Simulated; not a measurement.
Bi₂SnTe₃ in space group P-3m1 (No. 164; Te on 2d, Bi on 2d, Te on 1a, Sn on 1b), plane-wave PAW PBE+D3(BJ), all energies at zero smearing, with the estimated change up to a 700 eV cutoff added, with one set of potentials and settings (totals compare only within such a set). Cell of 6 atoms (3 Te, 2 Bi, 1 Sn): -51760.569 eV.

```json
[
 {"element": "Te", "reference phase": "P3_221, 3 atoms in the cell", "E (eV/atom)": "-6980.3969"},
 {"element": "Bi", "reference phase": "R-3m, 2 atoms in the cell", "E (eV/atom)": "-12397.0013"},
 {"element": "Sn", "reference phase": "I4_1/amd, 2 atoms in the cell", "E (eV/atom)": "-6024.5534"}
]
```

Formation energy per atom, worked out: (-51760.569 − 3×(-6980.3969) − 2×(-12397.0013) − 1×(-6024.5534))/6 = -0.137 eV/atom (-13 kJ per mol of atoms), at 0 K, without zero-point energy or fitted corrections.

A made-up cell: these elements were put on the sites of a structure type; neither database checked (COD, Materials Project) lists it. Its standing as an ambient phase is unchecked. The cell was relaxed with PBE+D3(BJ) under the symmetry of its start; of distortions, only those at the zone centre were tested. The references are the lowest solids computed at this level, not always the standard phases. Scalar-relativistic: spin–orbit coupling is off unless named, which matters more the heavier the elements.

Potentials: the later of the program's two PAW sets.
